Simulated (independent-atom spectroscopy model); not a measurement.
Calculated thin-foil intensities (RBEB ionisation, xraylib yields and rates) for an ideal detector. Only a fixed set of main lines is modelled (Kα, Kβ; from Sc Lℓ, Lη, Lα, Lβ1-4,6,15, Lγ1-3; from Gd Mα and Mβ, which are rough), and Siegbahn partners within 80 eV are merged at their weighted mean. Lines under 0.5 % are left out. Conditions: 200 keV beam, spectrum up to 20 keV.

Task: Every element of the compound shows at least one peak. Which elements are present, and in what ratio?

```
energy (keV)  relative intensity
       1.293                 2.4
       1.339                0.92
       1.481                56.2
       1.526                24.2
       1.598                 3.3
       1.979                29.0
       2.052                11.2
       3.335                 3.8
       3.606                 1.3
       3.768               100.0
       4.029                45.1
       4.101                18.5
       4.173                0.79
       4.302                13.3
       4.572                 6.1
       4.829                 3.9
       8.041                0.88
       9.167                18.2
      10.510                 1.2
      10.708                 6.8
      10.868                 1.4
      10.919                 3.3
      11.908                39.5
      12.513                 1.3
      13.290                 6.0
```

In this model the signal per atom, relative to the largest, is 0.646 for the peak at 1.481, 1.00 for the peak at 1.979, 0.575 for the peak at 3.768.

Result: Te₆IrBr₃. Assignments: 1.293 Br Lℓ, 1.339 Br Lη, 1.481 Br Lα1,2, 1.526 Br Lβ1, 1.598 Br Lβ3,4, 1.979 Ir Mα1,2, 2.052 Ir Mβ, 3.335 Te Lℓ, 3.606 Te Lη, 3.768 Te Lα1,2, 4.029 Te Lβ1, 4.101 Te Lβ3,4, 4.173 Te Lβ6, 4.302 Te Lβ2,15, 4.572 Te Lγ1, 4.829 Te Lγ2,3, 8.041 Ir Lℓ, 9.167 Ir Lα1,2, 10.510 Ir Lβ4, 10.708 Ir Lβ1, 10.868 Ir Lβ3, 10.919 Ir Lβ2,15, 11.908 Br Kα1,2, 12.513 Ir Lγ1, 13.290 Br Kβ1,3. Intensity over signal per atom gives Br 56.2/0.646 ≈ 87, Ir 29.0/1.00 ≈ 29, Te 100.0/0.575 ≈ 170, in the ratio 3 : 1 : 6.
